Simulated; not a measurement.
**YRh5: computed properties**

These are results of DFT r2SCAN, scalar-relativistic, plane waves, PAW, not measurements.

Settings: cutoff 500 eV, Γ-centred mesh 12×12×8 on the computed 6-atom cell, Gaussian smearing of 0.10 eV; no spin polarisation.

The structure is relaxed at this level of theory with its symmetry kept. Whether it is the stable form of this composition wasn't checked.

```yaml
crystal:
  lattice:
    - [5.18211, 0.00000, 0.00000]
    - [-2.59105, 4.48784, 0.00000]
    - [0.00000, 0.00000, 4.29105]
  atoms:
    - { symbol: Y, position: [0.00000, 0.00000, 0.00000] }
    - { symbol: Rh, position: [0.33333, 0.66667, 0.00000] }
    - { symbol: Rh, position: [0.66667, 0.33333, 0.00000] }
    - { symbol: Rh, position: [0.50000, 0.00000, 0.50000] }
    - { symbol: Rh, position: [0.50000, 0.50000, 0.50000] }
    - { symbol: Rh, position: [0.00000, 0.50000, 0.50000] }
```

* Space group: P6/mmm (No. 191)
* Volume per atom: 16.63 Å³
* Generalised Kohn–Sham band gap: none (metal)
* Density of states at the Fermi level: 7.25 states/eV per cell
* Löwdin character within 0.5 eV of the Fermi level: Rh 4d 88 %
* Bulk modulus: 196 GPa
* Its pressure derivative: 4.8
* Bader charges (e): Y (1 in the cell) 1.85, Rh (2 in the cell) -0.41, Rh (3 in the cell) -0.34

Wall time of the runs with 6 atoms in the input, where recorded: r2SCAN fixed-volume relaxation (5 runs), 3.2 to 3.7 min each on one thread of Arm Neoverse V2; r2SCAN single point, 3.7 min on one thread of Arm Neoverse V2; r2SCAN cell relaxation, 6.7 min on one thread of Arm Neoverse V1. The times give a sense of scale, and aren't a controlled comparison. The hosts were shared, and the program was a development build.
